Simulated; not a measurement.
BeS (P6_422), relaxed with PBE (plane waves, PAW): a = b = 3.452 Å, c = 7.811 Å, α = β = 90.00°, γ = 120.00°.

| Property | Result |
|---|---|
| gap (eV) | 2.66 |
| ΔH_f (eV/atom) | -0.75 |
| B₀ by P(V) fit (GPa) | 99.6 |
| electron conductivity mass (mₑ) | 0.43 |

Question: The same phase is relaxed and computed with PBEsol in the same code. What are the cell and these values now?

Answer: a = 3.4233 Å, b = 3.4233 Å, c = 7.7460 Å, α = 90.00°, β = 90.00°, γ = 120.00°.

- gap (eV): 2.48
- ΔH_f (eV/atom): -0.81
- B₀ by P(V) fit (GPa): 105
- electron conductivity mass (mₑ): 0.38

Typed or built starts, not in the databases checked: BeS, P6_422 (Be on 3c, S on 3d). All cells were relaxed under the symmetry of their starts (and spin orders); stability against distortions was not tested throughout.

Potentials: the earlier of the program's two PAW sets. The files were generated under PBE; for other functionals the program regenerates the frozen cores, and for LDA and PBEsol the local potential too.

The program is a plane-wave DFT code.

Formation energies count from the lowest solids of the elements computed at the same level, not from gases.
